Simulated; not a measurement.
## ScRh3N: computed property card

ScRh3N:
```cif
data_NRh3Sc
_chemical_formula_sum 'Sc1 Rh3 N1'
_space_group_name_H-M_alt 'P 1'
_space_group_IT_number 1
_cell_length_a 4.09950
_cell_length_b 4.09950
_cell_length_c 4.09950
_cell_angle_alpha 90.000
_cell_angle_beta 90.000
_cell_angle_gamma 90.000
loop_
_space_group_symop_operation_xyz
  'x, y, z'
loop_
_atom_site_label
_atom_site_type_symbol
_atom_site_fract_x
_atom_site_fract_y
_atom_site_fract_z
_atom_site_occupancy
Sc1 Sc 0.00000 0.00000 0.00000 1
Rh1 Rh 0.00000 0.50000 0.50000 1
Rh2 Rh 0.50000 0.00000 0.50000 1
Rh3 Rh 0.50000 0.50000 0.00000 1
N1 N 0.50000 0.50000 0.50000 1
```

Space group Pm-3m (No. 221), anti-perovskite; conventional cell a = b = c = 4.0995 Å, α = β = γ = 90.00°.

Method: PBE in a plane-wave PAW code. Structure relaxed to zero pressure with the same functional. Other levels are named where they apply.

**Cell and energy**

```json
{
  "volume_per_atom": "13.78 Å³",
  "density": "8.86 g/cm³",
  "Formation energy from the elements (no fitted shifts)": "-0.35 eV/atom"
}
```

**Electronic structure**

```json
{
  "electronic_character": "metallic (no gap)",
  "Density of states at the Fermi level": "1.3 states/eV per atom (mean over ±0.08 eV)",
  "Gap with spin–orbit coupling": "none (metallic)"
}
```

**Magnetism**

```json
{
 "magnetic_order": "non-magnetic (starting moments vanished)"
}
```

**Mechanics**

```json
{
  "Bulk modulus (Birch–Murnaghan fit)": "206 GPa",
  "Pressure derivative B′": "4.7"
}
```

The start of the workflow was typed in or built on a structure type; neither database checked (COD, Materials Project) lists it. Its standing as an ambient phase is unchecked. The PBE relaxation kept the symmetry of its start; its stability against distortions is not shown here. The workflow began spin-polarised and lost its moments. The references are the lowest solids computed at this level, not always the standard phases (solids in place of the gases). Scalar-relativistic: spin–orbit coupling is off unless named, which matters more the heavier the elements.

Potentials: the earlier of the program's two PAW sets.
